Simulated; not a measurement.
A starting guess for Br:

```yaml
crystal:
  lattice:
    - [3.33500, -2.24000, 0.00000]
    - [3.33500, 2.24000, 0.00000]
    - [0.00000, 0.00000, 8.72000]
  atoms:
    - { symbol: Br, position: [0.63500, 0.36500, 0.39000] }
    - { symbol: Br, position: [0.86500, 0.13500, 0.89000] }
    - { symbol: Br, position: [0.13500, 0.86500, 0.11000] }
    - { symbol: Br, position: [0.36500, 0.63500, 0.61000] }
```

**Question.** What pressure and largest force component does the unnamed program at the r²SCAN level (PAW) find here?

**Answer.** 1.7 GPa and 0.79 eV/Å.

**Question.** Cell and atoms are relaxed under the start's symmetry. What changes?

**Answer.** The volume grows by 1.5 % and the energy changes by -22 meV/atom; space group Cmce. Structure at the end of this first relaxation, on a coarse k-mesh:
```yaml
crystal:
  lattice:
    - [3.55272, -2.12362, 0.00000]
    - [3.55272, 2.12362, 0.00000]
    - [0.00000, 0.00000, 8.76184]
  atoms:
    - { symbol: Br, position: [0.64007, 0.35993, 0.38423] }
    - { symbol: Br, position: [0.85993, 0.14007, 0.88423] }
    - { symbol: Br, position: [0.14007, 0.85993, 0.11577] }
    - { symbol: Br, position: [0.35993, 0.64007, 0.61577] }
```

Symmetry was held in the r²SCAN relaxation. The substance is a gas or liquid at ambient conditions; this is its low-temperature solid. A crystal of weakly bound units computed without a dispersion correction: the cell and the soft elastic constants depend strongly on that.

Potentials: the later of the program's two PAW sets.
